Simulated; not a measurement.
SiS2:
```
CELL_PARAMETERS angstrom
     -2.87393     4.32516     2.75365
      2.87393    -4.32516     2.75365
      2.87393     4.32516    -2.75365
ATOMIC_POSITIONS crystal
  S  0.87252 0.79265 0.66517
  S  0.37252 0.70735 0.07987
  S  0.62748 0.29265 0.92013
  S  0.12748 0.20735 0.33483
  Si 0.75000 0.75000 0.00000
  Si 0.25000 0.25000 0.00000
```

Relaxed with LDA.

Give the optical modes at the zone centre with their infrared and Raman activity from DFPT, the unnamed program at the LDA level (PAW).

Transverse frequencies, without the LO–TO term; a row sums one degenerate level.

```csv
ω (cm⁻¹),degeneracy,IR ((D/Å)²/amu),Raman (Å⁴/amu),activity,symmetry
70,1,0.00,0.66,Raman,B1g
128,1,0.00,41,Raman,Ag
166,1,0.00,36,Raman,B3g
174,1,0.00,33,Raman,B2g
176,1,0.21,0,IR,B3u
188,1,0.21,0,IR,B2u
332,1,0.00,91,Raman,B1g
355,1,0.00,0,silent,Au
421,1,0.00,1100,Raman,Ag
422,1,0.00,62,Raman,B2g
436,1,0.00,98,Raman,B3g
463,1,43.51,0,IR,B1u
560,1,6.72,0,IR,B2u
576,1,5.72,0,IR,B3u
613,1,0.00,190,Raman,B1g
```

How high does the top mode go among those that the LO–TO term moves?

595 cm⁻¹ for q along x, 582 cm⁻¹ for q along y, 576 cm⁻¹ for q along z.

Space group Ibam. The LDA relaxation kept the symmetry of its start. A crystal of weakly bound chains computed without a dispersion correction: the cell and the soft elastic constants depend strongly on that.

Potentials: the later of the program's two PAW sets.
